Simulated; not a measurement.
Here is the system:

AlCl₃:
```
CELL_PARAMETERS angstrom
      2.92265     5.05828     0.00000
     -2.92265     5.05828     0.00000
     -1.89039     0.00000     5.68285
ATOMIC_POSITIONS crystal
  Al 0.16656 0.16656 0.00000
  Al 0.83344 0.83344 0.00000
  Cl 0.78093 0.21907 0.76678
  Cl 0.21907 0.78093 0.23322
  Cl 0.92944 0.42522 0.23124
  Cl 0.07056 0.57478 0.76876
  Cl 0.42522 0.92944 0.76876
  Cl 0.57478 0.07056 0.23124
```

This is the LDA-relaxed structure. x, y and z are the axes in which the lattice vectors are written.

Problem. All from DFT-LDA with PAW potentials, unless another level is named. Estimate the static dielectric constant ε0 (ions relaxed, cell fixed)?

Solution. 6.64 (xx), 6.64 (yy), 3.72 (zz).

Problem. Predict the Born charges (a third of the trace).

Solution. Al +2.85, Cl -0.95 e.

Space group C2/m. The first step of the workflow began from a Materials Project structure, measured or hypothetical; the Crystallography Open Database files this formula in space group No. 12, but the cells were not matched. Whether it is the stable phase at ambient conditions was not checked. The LDA relaxation kept the symmetry of its start; phonons on a q-mesh show no instability. A crystal of weakly bound layers computed without a dispersion correction: the cell and the soft elastic constants depend strongly on that.

Potentials: the earlier of the program's two PAW sets. The files were generated under PBE; for other functionals the program regenerates the frozen cores, and for LDA and PBEsol the local potential too.
